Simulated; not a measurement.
An elastic tensor (GPa, Voigt order, standard axes) from PBEsol (plane waves, PAW):

```
      1     2     3    4    5    6
-  ----  ----  ----  ---  ---  ---
1   590   209  94.9  0.0  0.0  0.0
2   209   590  94.9  0.0  0.0  0.0
3  94.9  94.9  1050  0.0  0.0  0.0
4   0.0   0.0   0.0  363  0.0  0.0
5   0.0   0.0   0.0  0.0  363  0.0
6   0.0   0.0   0.0  0.0  0.0  190
```

**Question.** Which of these materials gives this?
A. Ti2AlN, P6_3/mmc (Ti on 4f, Al on 2d, N on 2a)
B. C, P6_3/mmc (C on 6h)
C. AlV2C, P6_3/mmc (Al on 2c, V on 4f, C on 2a)
D. AlCr2C, P6_3/mmc (Al on 2d, Cr on 4f, C on 2a)

**Answer.** B, C, P6_3/mmc (C on 6h)

The start of the workflow was typed in or built on a structure type. Its sites differ from those of the usual phase in this space group: another stacking or structure type. Symmetry was held in the PBEsol relaxation; phonons on a q-mesh show no instability.

Potentials: the earlier of the program's two PAW sets. The files were generated under PBE; for other functionals the program regenerates the frozen cores, and for LDA and PBEsol the local potential too.
